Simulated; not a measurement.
Here is the system:

Zr (bcc (W type), Im-3m), a = b = c = 3.5745 Å, α = β = γ = 90.00°; the cell used has 1 atom.

This is the PBE-relaxed structure.

Q: All from DFT-PBE with PAW potentials, unless another level is named. Give the density of states at the Fermi level.

A: 1.7 states/eV per atom (mean over ±0.08 eV).

Q: Give the gap with spin–orbit coupling.

A: none (metallic).

This is a known high-temperature phase of the composition, computed here at zero pressure and temperature. Symmetry was held in the PBE relaxation. At this level the phase is mechanically unstable. The run is not spin-polarised. Spin–orbit coupling is left out wherever it is not named.

Potentials: the later of the program's two PAW sets.
